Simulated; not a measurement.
**EuNi3 in the AuCu3-type structure**

The computed numbers are results of PBE+U (U_eff = 6 eV on Eu 4f), scalar-relativistic (collinear spin) in a plane-wave PAW code at 420 eV, 8×8×8 k-mesh, Gaussian smearing of 0.05 eV. The datasets are the program's generated set soft_2.

```cif
data_structure
_symmetry_space_group_name_H-M 'P 1'
_symmetry_Int_Tables_number 1
_cell_length_a 3.9571
_cell_length_b 3.9571
_cell_length_c 3.9571
_cell_angle_alpha 90.000
_cell_angle_beta 90.000
_cell_angle_gamma 90.000
_cell_volume 61.96
loop_
_atom_site_label
_atom_site_type_symbol
_atom_site_fract_x
_atom_site_fract_y
_atom_site_fract_z
_atom_site_occupancy
Eu1 Eu 0.00000 0.00000 0.00000 1
Ni1 Ni 0.00000 0.50000 0.50000 1
Ni2 Ni 0.50000 0.50000 0.00000 1
Ni3 Ni 0.50000 0.00000 0.50000 1
```

The structure was built from a prototype; whether the compound forms in it isn't claimed.

Magnetic state: ferrimagnetic, site spin moments Eu 6.77; Ni -0.41 μB.

The geometry was relaxed with PBE+U and stays fixed; the gap of the first row includes a band path, the others are on their meshes. A negative pressure means that the level wants a smaller cell.

```csv
level,k-mesh,gap (eV),P (GPa),largest spin moment (μB),f electrons (Löwdin)
PBE+U (U_eff = 6 eV on Eu 4f),8×8×8,metal,0.0,6.77,6.92
PBE+U (U_eff = 5 eV on Eu 4f),8×8×8,metal,-0.5,6.73,6.88
```

(1) What do the gap, the largest spin moment and the pressure become under PBE+U (U_eff = 2 eV on Eu 4f) (8×8×8)?

Answer:

(1) Gap zero (metallic), pressure -2.3 GPa, largest spin moment 6.53 μB.

**Reading the ladder.**

To first order a pressure P at this geometry moves the equilibrium volume by ΔV/V ≈ P/B0, with B0 = 87 GPa from PBE+U's equation of state: PBE+U (U_eff = 5 eV on Eu 4f) −0.48/87.1 = −0.5 %, about 15.4 Å³/atom; PBE+U (U_eff = 2 eV on Eu 4f) −2.35/87.1 = −2.7 %, about 15.1 Å³/atom (from 15.49). These are estimates, not relaxations.

From U = 2 to 6 eV on Eu the pressure goes from -2.3 to 0.0 GPa, the crystal stays metallic, and the largest spin moment goes from 6.53 to 6.77 μB. A larger U localises the open shell and takes it out of the bonding, so the cell wants to grow.

No row holds spin–orbit coupling, which matters for elements this heavy.

The run wasn't fully tested for a lower electronic state.

Pressures are a third of the stress tensor's trace.

Time and hardware: 10 of the runs behind this (inputs of 4 atoms) took 11 to 42 s of wall time each (median 16 s), on 2 threads of Arm Neoverse V1. Launch command: `dft run input.yaml --threads 2 --pin off --max-ram 2662MiB --backend cpu --events-out ev --progress --plain --runs-dir out`. The hosts were shared, so the times are rough. The program was a development build.
